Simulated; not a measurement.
Mo2N:
```xyz
6
Lattice="-2.1069 2.1069 3.9756 2.1069 -2.1069 3.9756 2.1069 2.1069 -3.9756" Properties=species:S:1:pos:R:3 pbc="T T T"
Mo     0.0000     2.1069     3.8903
Mo     0.0000     0.0000     1.9025
Mo     0.0000     0.0000     6.0487
Mo     0.0000     2.1069     0.0853
N      2.1069     0.0000     1.9878
N      0.0000     0.0000     3.9756
```

Relaxed with PBEsol. Special points in fractions of this cell's reciprocal vectors: Γ (0.000, 0.000, 0.000); X (0.000, 0.000, 0.500); P (0.250, 0.250, 0.250); N (0.000, 0.500, 0.000); M (0.500, 0.500, -0.500); S (0.320, 0.680, -0.320); S0 (-0.320, 0.320, 0.320); R (-0.140, 0.140, 0.500); G (0.500, 0.500, -0.140).

Q: List the band energies nearest the Fermi level at these points for PBEsol with spin–orbit coupling in a plane-wave PAW code.

A: In eV from the Fermi level; about four levels below and three above (degenerate sets whole), none deeper than 8.9 eV; points with the same levels are listed once.

```tsv
k	below	above
Γ	-0.56 -0.56 -0.38 -0.38	0.29 0.29 1.75 1.75
X	-1.72 -1.72 -1.72 -1.72	0.06 0.06 0.06 0.06
P	-1.33 -1.33 -1.33 -1.33	0.71 0.71 0.75 0.75
N	-0.38 -0.38 -0.13 -0.13	0.28 0.28 1.13 1.13
M	-0.04 -0.04 -0.04 -0.04	0.14 0.14 0.14 0.14
S	-0.34 -0.34 -0.21 -0.21	0.91 0.91 1.19 1.19
R	-1.81 -1.81 -1.77 -1.77	0.44 0.44 0.45 0.45
```

Space group I4_1/amd (anti-anatase). The workflow started from a Materials Project entry (that database holds measured and hypothetical structures alike); the Crystallography Open Database files this formula in space group No. 141, but the cells were not matched. Its standing as an ambient phase is unchecked. The PBEsol relaxation kept the symmetry of its start; of distortions, only those at the zone centre were tested, and some modes there are weakly imaginary. No spin polarisation was allowed.

Potentials: the earlier of the program's two PAW sets. The files were generated under PBE; for other functionals the program regenerates the frozen cores, and for LDA and PBEsol the local potential too.
